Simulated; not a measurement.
A run. Input:

Input:
```yaml
crystal:
  lattice:
    - [1.9867661236, -5.3775658229, 0.0]
    - [1.9867661236, 5.3775658229, 0.0]
    - [0.0, 0.0, 3.8972009739]
  atoms:
    - { symbol: Te, position: [0.6438292913, 0.3561707087, 0.75] }
    - { symbol: Pt, position: [0.8922482692, 0.1077517308, 0.75] }
    - { symbol: Te, position: [0.3561707087, 0.6438292913, 0.25] }
    - { symbol: Pt, position: [0.1077517308, 0.8922482692, 0.25] }
kpoints:
  mp_grid: { grid: [11, 11, 11] }
hamiltonian:
  xc: r2scan
  pseudopotentials: { paw: { folder: ./paw }, kind: paw }
scf:
  occupations: { method: gaussian, width: 0.05 }
relax:
  f_tol: 0.002
  max_steps: 60
  cell: { stress_tol: 0.008 }
output: { eigenvalues: true }
```

Output (shortened):

```
Pseudopotential: Te, paw, valence charge 16
Pseudopotential: Pt, paw, valence charge 18
Functional definition: r2SCAN
Crystal: 4 atoms, lattice volume = 83.275 Å³
Basis set: ecut = 500 eV, 2123 PW (Γ), exchange–correlation on 180×180×120 points (64 copies of the dense FFT grid, shifted against one another)
Bands: 41, of which v1, the nominal top of the filled ones, is band 34 counted from 1 (33 counted from 0)
Symmetry: 8 space group operations
Space group: Cmcm (ITA 63), of the structure as read, at distance tolerance 4.4e-5 Å
k-points: 216 of 1331
SCF 1 converged in 8 iterations: F = -39066.728235 eV  dr2 = 5.79e-8
relax step   1: F+E_penalty+E_count = -39066.72823490 eV  Δ(F+E_penalty+E_count) = +0.000e0 eV  max|allowed force component| = 8.021e-2 eV/Å  Δτ_max = 0.0000 Å  P = +0.104 GPa  Ω = 83.275 Å³  (8 SCF iters, dr2 threshold 1.00e-7 eV, accepted)
Crystal: 4 atoms, lattice volume = 83.750 Å³
Basis set: ecut = 500 eV, 2143 PW (Γ), exchange–correlation on 180×180×120 points (64 copies of the dense FFT grid, shifted against one another)
SCF 2 converged in 9 iterations: F = -39066.713575 eV  dr2 = 2.63e-7
relax step   2: F+E_penalty+E_count = -39066.71357525 eV  Δ(F+E_penalty+E_count) = +1.466e-2 eV  max|allowed force component| = 3.787e-1 eV/Å  Δτ_max = 0.0470 Å  P = -0.434 GPa  Ω = 83.750 Å³  energy of the carried Pulay correction = -1.064e-4 eV  (9 SCF …
Crystal: 4 atoms, lattice volume = 83.656 Å³
Basis set: ecut = 500 eV, 2135 PW (Γ), exchange–correlation on 180×180×120 points (64 copies of the dense FFT grid, shifted against one another)
SCF 3 converged in 13 iterations: F = -39066.730556 eV  dr2 = 7.49e-13
relax step   3: F+E_penalty+E_count = -39066.73055647 eV  Δ(F+E_penalty+E_count) = -2.322e-3 eV  max|allowed force component| = 4.635e-2 eV/Å  Δτ_max = 0.0231 Å  P = -0.131 GPa  Ω = 83.656 Å³  energy of the carried Pulay correction = -8.538e-5 eV  (13 SCF iters, accepted)
Crystal: 4 atoms, lattice volume = 83.360 Å³
Basis set: ecut = 500 eV, 2131 PW (Γ), exchange–correlation on 180×180×120 points (64 copies of the dense FFT grid, shifted against one another)
SCF 4 converged in 6 iterations: F = -39066.730637 eV  dr2 = 7.32e-9
relax step   4: F+E_penalty+E_count = -39066.73063736 eV  Δ(F+E_penalty+E_count) = -8.089e-5 eV  max|allowed force component| = 1.560e-2 eV/Å  Δτ_max = 0.0063 Å  P = +0.278 GPa  Ω = 83.360 Å³  energy of the carried Pulay correction = -1.899e-5 eV  (6 SCF …
Crystal: 4 atoms, lattice volume = 83.535 Å³
SCF 5 converged in 4 iterations: F = -39066.730828 eV  dr2 = 1.79e-7
relax step   5: F+E_penalty+E_count = -39066.73082830 eV  Δ(F+E_penalty+E_count) = -1.909e-4 eV  max|allowed force component| = 5.311e-3 eV/Å  Δτ_max = 0.0027 Å  P = +0.027 GPa  Ω = 83.535 Å³  energy of the carried Pulay correction = -5.842e-5 eV  (4 SCF …
Crystal: 4 atoms, lattice volume = 83.549 Å³
SCF 6 converged in 4 iterations: F = -39066.730830 eV  dr2 = 2.62e-9
relax step   6: F+E_penalty+E_count = -39066.73083007 eV  Δ(F+E_penalty+E_count) = -1.771e-6 eV  max|allowed force component| = 2.529e-3 eV/Å  Δτ_max = 0.0001 Å  P = +0.006 GPa  Ω = 83.549 Å³  energy of the carried Pulay correction = -6.148e-5 eV  (4 SCF …
Crystal: 4 atoms, lattice volume = 83.553 Å³
SCF 7 converged in 4 iterations: F = -39066.730830 eV  dr2 = 4.13e-10
relax step   7: F+E_penalty+E_count = -39066.73082998 eV  Δ(F+E_penalty+E_count) = +9.393e-8 eV  max|allowed force component| = 1.340e-4 eV/Å  Δτ_max = 0.0002 Å  P = -0.001 GPa  Ω = 83.553 Å³  energy of the carried Pulay correction = -6.243e-5 eV  (4 SCF …
Crystal: 4 atoms, lattice volume = 83.553 Å³
SCF 8 converged in 7 iterations: F = -39066.730896 eV  dr2 = 1.32e-13
relax step   8: F+E_penalty+E_count = -39066.73089591 eV  Δ(F+E_penalty+E_count) = -6.593e-5 eV  max|allowed force component| = 1.280e-4 eV/Å  Δτ_max = 0.0000 Å  P = -0.001 GPa  Ω = 83.553 Å³  stress off target by 3.12e-3 GPa  SCF on the basis re-selected at …
SCF converged after 7 iterations
Free energy (F): -39066.730896 eV
Harris-Foulkes:  -39066.730896 eV  (|F-HF|=2.91e-11)
Internal energy: -39066.729286 eV  (E = F + TS)
E sigma→0 (E₀):  -39066.730091 eV
Entropy (-TS):   -0.001610 eV (-0.403 meV/atom)
Fermi energy:    16.382040 eV
--- Per-component energies (eV) ---
  E_band       = -863.251381
  E_kinetic    = 1544.382153
  E_local      = -6171.962507  (includes V_loc(G=0)·N_el)
  E_nonlocal   = 540.719398
  E_hartree    = 2732.657832
  E_xc         = -668.980498
  E_vxc        = -820.691236  (∫ρ·V_xc dr)
  E_paw        = -28408.867052  (= ΣΔE_a)
  E_vpaw       = -1474.244912  (= ΣTr[D̂ρ^β])
  E_aug_tail   = 0.001534  (compensation charges beyond the density's cutoff)
  E_vtau       = 53.228528  (kinetic-family band-sum trace: ∫τ·v_τ [+ j·A + Jᵃ·Aᵃ] dr)
  E_ewald      = -8634.786659
  E_core_change = 0.106513  (= ΣΔE_core)
  E_smearing   = -0.001610  (= −TS)
  E_closure    =  0.000000  (closes the sum)
  Σ components = -39066.730896   (vs F -39066.730896, Δ=0.00e0)
--- Forces (eV/Å), atoms counted from 1 ---
  atom   1  Te     0.00000000     0.00003837     0.00000000
  atom   2  Pt     0.00000000     0.00012795     0.00000000
  atom   3  Te     0.00000000    -0.00003837     0.00000000
  atom   4  Pt     0.00000000    -0.00012795     0.00000000
  max |Σ_I F_I| component: 0.0 eV/Å
--- Stress (GPa, compression-positive) ---
       -0.003122       0.000000       0.000000
        0.000000       0.001294       0.000000
        0.000000       0.000000      -0.000414
  P = ⅓ Tr σ = -0.0007 GPa (-0.007 kbar)
--- Band table (eV; the first three rows and the last of 216) ---
  k-point 0: bands = ["-84.0394", "-84.0367", "-37.6941", "-37.6451", "-37.6198", "-37.6094", "-37.6028", "-37.5894", "-22.3501", "-22.3494", "-22.3392", "-22.3329", "-22.3305", "-22.3186", "-22.3148", "-22.3146", "-22.3122", "-22.3096", "1.7708", "4.2878", …
  k-point 1: bands = ["-84.0393", "-84.0367", "-37.6934", "-37.6474", "-37.6182", "-37.6093", "-37.6029", "-37.5900", "-22.3500", "-22.3493", "-22.3392", "-22.3326", "-22.3309", "-22.3181", "-22.3151", "-22.3142", "-22.3120", "-22.3091", "1.8490", "4.3164", …
  k-point 2: bands = ["-84.0391", "-84.0369", "-37.6915", "-37.6529", "-37.6147", "-37.6089", "-37.6034", "-37.5918", "-22.3497", "-22.3491", "-22.3390", "-22.3317", "-22.3317", "-22.3168", "-22.3165", "-22.3125", "-22.3115", "-22.3080", "2.0790", "4.3796", …
  k-point 215: bands = ["-84.0382", "-84.0378", "-37.6798", "-37.6744", "-37.6069", "-37.6058", "-37.6029", "-37.5998", "-22.3489", "-22.3479", "-22.3368", "-22.3349", "-22.3250", "-22.3244", "-22.3126", "-22.3114", "-22.3061", "-22.3056", "3.8464", "4.0466", …
--- Relaxed structure (7 steps of the walk, 6 accepted, 1 SCFs on fresh bases) ---
  F+E_penalty+E_count = -39066.73089591 eV   max|allowed force component| = 1.280e-4 eV/Å   (the final SCF, on the basis selected at the relaxed cell)
  cell:  # Å, volume = 83.5532 Å³
    - [1.991133990812426, -5.395029305068805, 0.0]
    - [1.991133990812426, 5.395029305068805, 0.0]
    - [0.0, 0.0, 3.8890057554860125]
  atoms:
    - { symbol: Te, position: [0.6430571912937865, 0.35694280870621353, 0.75] }
    - { symbol: Pt, position: [0.8900276522979307, 0.10997234770206937, 0.75] }
    - { symbol: Te, position: [0.35694280870621353, 0.6430571912937865, 0.25] }
    - { symbol: Pt, position: [0.10997234770206937, 0.8900276522979307, 0.25] }
```

Cost: very roughly 9 core-minutes on shared cores.

The start of the workflow was typed in or built on a structure type; neither database checked (COD, Materials Project) lists it. COD files the formula under space group No. 166, 194, so this cell is another polymorph or a model. Its standing as an ambient phase is unchecked. The cell was relaxed with r²SCAN under the symmetry of its start; its stability against distortions is not shown here. No spin polarisation was allowed. Spin–orbit coupling is left out wherever it is not named.

Potentials: the earlier of the program's two PAW sets. The files were generated under PBE; for other functionals the program regenerates the frozen cores, and for LDA and PBEsol the local potential too.

The program is a plane-wave DFT code.
